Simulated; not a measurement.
Relaxed-ion elastic tensor of HgBr in space group I4/mmm (No. 139; Hg on 4e, Br on 4e) in GPa (Voigt order), plane-wave PAW r²SCAN+D4; density 7.59 g/cm³, 30.68 Å³ per atom.

```
18.6  17.6  14.9   0.0   0.0   0.0
17.6  18.6  14.9   0.0   0.0   0.0
14.9  14.9  94.8   0.0   0.0   0.0
 0.0   0.0   0.0   7.8   0.0   0.0
 0.0   0.0   0.0   0.0   7.8   0.0
 0.0   0.0   0.0   0.0   0.0  15.9
```

Q: Is the crystal mechanically stable?

A: On the edge, within the error: the smallest eigenvalue of C is 1.0 GPa.

Q: Work out the Voigt and Reuss bounds. Is their mean of use?

A: K_V = 25.2, K_R = 18.0; G_V = 11.9, G_R = 2.0 GPa. The bounds lie so far apart that a Hill average or a Debye temperature from it would say little.

The workflow started from a Materials Project entry (that database holds measured and hypothetical structures alike); the Crystallography Open Database files this formula in space group No. 139, but the cells were not matched. Its standing as an ambient phase is unchecked. The cell was relaxed with r²SCAN+D4 under the symmetry of its start; of distortions, only those at the zone centre were tested. Scalar-relativistic: spin–orbit coupling is off unless named, which matters more the heavier the elements.

Potentials: the later of the program's two PAW sets.
